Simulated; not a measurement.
## MnGe5 and its competing phases

These are results of DFT PBE, scalar-relativistic, plane waves, PAW, not measurements. All cells share a 420 eV cutoff and Γ-centred k meshes spaced about 0.3 Å⁻¹ or finer (0.25 for metals, 2π included). Spin is collinear.

Energies over the elements count from the elements' standard structures at the same level, with no fitted energy shifts.

Temperature and zero-point effects are left out. Another magnetic order may lie lower.

The competitors are the elements and 5 reference phases of this chemical system (from databases or known types: Mn2Ge, Mn3Ge, Mn5Ge3, MnGe, MnGe2), relaxed at the same level; other known phases may be missing.

The candidate was reached from: a cell proposed by chemical analogy.

```cif
data_structure
_symmetry_space_group_name_H-M 'P 1'
_symmetry_Int_Tables_number 1
_cell_length_a 6.7476
_cell_length_b 6.7476
_cell_length_c 6.7476
_cell_angle_alpha 123.459
_cell_angle_beta 123.459
_cell_angle_gamma 84.106
_cell_volume 204.69
loop_
_atom_site_label
_atom_site_type_symbol
_atom_site_fract_x
_atom_site_fract_y
_atom_site_fract_z
_atom_site_occupancy
Mn1 Mn 0.75000 0.75000 0.00000 1
Mn2 Mn 0.25000 0.25000 0.00000 1
Ge1 Ge 0.00472 0.20762 0.50000 1
Ge2 Ge 0.99528 0.79238 0.50000 1
Ge3 Ge 0.20762 0.70762 0.20290 1
Ge4 Ge 0.79238 0.29238 0.79710 1
Ge5 Ge 0.49528 0.99528 0.20290 1
Ge6 Ge 0.50472 0.00472 0.79710 1
Ge7 Ge 0.70762 0.50472 0.50000 1
Ge8 Ge 0.29238 0.49528 0.50000 1
Ge9 Ge 0.00000 0.00000 0.00000 1
Ge10 Ge 0.50000 0.50000 0.00000 1
```

The lowest competing mixture at this composition:

| phase | space group | source | share of atoms | ΔE_f (eV/atom) |
| --- | --- | --- | --- | --- |
| Ge | - | element | 0.6667 | -0.0032 |
| MnGe | P2_13 (No. 198) | Materials Project | 0.3333 | -0.099 |

The lowest database cell of Ge (-0.0032) lies slightly below the reference, hence the non-zero entry.

**Question.** What are the hull's energy here, the candidate's formation energy and its margin?

**Answer.** The hull lies at -0.035 eV/atom, the weighted sum of the last column. The candidate has 0.132 eV/atom, which is 167 meV/atom above it. The candidate matches no cell in the subsets of the Crystallography Open Database and the Materials Project at hand. It is metastable at best. Phonons aren't part of this comparison. It carries parallel moments up to 1.1 μB.
